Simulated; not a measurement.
## Data sheet: PtW (DFT)

PtW:
```
PtW
1.0
    2.71382     0.00000     0.00000
    0.00000     2.71382     0.00000
    0.00000     0.00000     4.09992
Pt W
1 1
Cartesian
  0.00000   0.00000   0.00000
  1.35691   1.35691   2.04996
```

Space group P4/mmm (No. 123), L1₀ or tetragonal B2; conventional cell a = b = 2.7138 Å, c = 4.0999 Å, α = β = γ = 90.00°.

Method: plane-wave PAW PBEsol. Geometry: relaxed at this level of theory. Other levels are named where they apply.

### Cell and energy

```yaml
volume_per_atom: 15.10 Å³
density: 20.84 g/cm³
Formation energy from the elements (no fitted shifts): -0.20 eV/atom
```

### Electronic structure

```yaml
electronic_character: metallic (no gap)
Density of states at the Fermi level: 0.72 states/eV per atom (mean over ±0.08 eV)
Gap with spin–orbit coupling: none (metallic)
```

### Mechanics

```yaml
Bulk modulus (Birch–Murnaghan fit): 323 GPa
Pressure derivative B′: 4.7
Elastic constants (relaxed ions, GPa): C11 = 648, C12 = 95.0, C13 = 226, C33 = 520, C44 = 207, C66 = 69.7
mechanical_stability: stable (all eigenvalues of C positive)
hill_bulk_and_shear_moduli: 323 and 163 GPa
Young's modulus: 419 GPa
Poisson's ratio: 0.28
debye_temperature_from_the_elastic_constants: 376 K
```

### Phonons

```yaml
highest_zone_centre_frequency: 165 cm^-1
zone_centre_stability: no imaginary mode at Γ
```

The start of the workflow was typed in or built on a structure type; neither database checked (COD, Materials Project) lists it. Whether it is the stable phase at ambient conditions was not checked. The cell was relaxed with PBEsol under the symmetry of its start. The run is not spin-polarised. As this level gives no gap, shear constants depend on the k-mesh and smearing (Fermi–Dirac, 0.1 eV here). As this level gives no gap, phonon frequencies hold no LO–TO term and depend on the k-mesh and smearing (Fermi–Dirac, 0.1 eV here). Axis ratios of metals converge slowly with the k-mesh, so a and c are less sure than the volume. On the denser mesh and wider smearing of the elastic run this cell carries a stress of 0.3 GPa. The references are the lowest solids computed at this level, not always the standard phases. Scalar-relativistic: spin–orbit coupling is off unless named, which matters more the heavier the elements.

Potentials: the earlier of the program's two PAW sets. The files were generated under PBE; for other functionals the program regenerates the frozen cores, and for LDA and PBEsol the local potential too.
